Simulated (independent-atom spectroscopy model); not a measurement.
Model calculation of the angle-resolved photoelectron peak ratio of a uniform film on a substrate, with effective attenuation lengths from TPP-2M inelastic mean free paths (nominal band gaps) corrected for elastic scattering by the single-scattering albedo, Dirac-Hartree-Slater cross sections, magic-angle geometry in the dipole approximation. Angles are from the surface normal. Film Fe (7.81 g/cm³) on GaN (6.15 g/cm³), photon energy 1486.7 eV, peaks Fe 2p3/2 (film) and Ga 2p3/2 (substrate).

Attenuation lengths: 1.05 nm for the film peak in the film, 0.577 nm for the substrate peak in the film and 0.707 nm in the substrate.

Problem. The model is R = R∞·[1 − exp(−d/(L_f cos θ))]/exp(−d/(L_s cos θ)), with L_f and L_s the lengths of the film and substrate peaks in the film, and R∞ = 1.386 the ratio of the two bulk signals. How thick is the film?

```csv
emission angle (°),film/substrate ratio
0,1.38
10,1.42
20,1.54
30,1.77
40,2.22
45,2.60
50,3.15
55,4.03
```

Solution. d = 0.53 nm. At normal emission 1 − exp(−d/L_f) = 0.398 and exp(−d/L_s) = 0.399, which gives R ≈ 1.38.
